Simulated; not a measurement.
Ti$_{3}$InN (anti-perovskite, Pm-3m), plane-wave PAW PBEsol, all energies at zero smearing, with the estimated change up to a 700 eV cutoff added, with one set of potentials and settings (totals compare only within such a set). Cell of 5 atoms (3 Ti, 1 In, 1 N): -13330.527 eV.

| element | reference phase | E (eV/atom) |
|---|---|---|
| Ti | P6/mmm, 3 atoms in the cell | -2473.9117 |
| In | I4/mmm, 1 atoms in the cell | -5525.4106 |
| N | P2_13, 8 atoms in the cell | -378.4882 |

Formation energy per atom, worked out: (-13330.527 − 3×(-2473.9117) − 1×(-5525.4106) − 1×(-378.4882))/5 = -0.979 eV/atom (-94 kJ per mol of atoms), at 0 K, without zero-point energy or fitted corrections.

The workflow started from a Materials Project entry (that database holds measured and hypothetical structures alike); the Crystallography Open Database copy checked does not list it. Its standing as an ambient phase is unchecked. Symmetry was held in the PBEsol relaxation; of distortions, only those at the zone centre were tested. The run is not spin-polarised. The references are the lowest solids computed at this level, not always the standard phases (solids in place of the gases).

Potentials: the later of the program's two PAW sets.
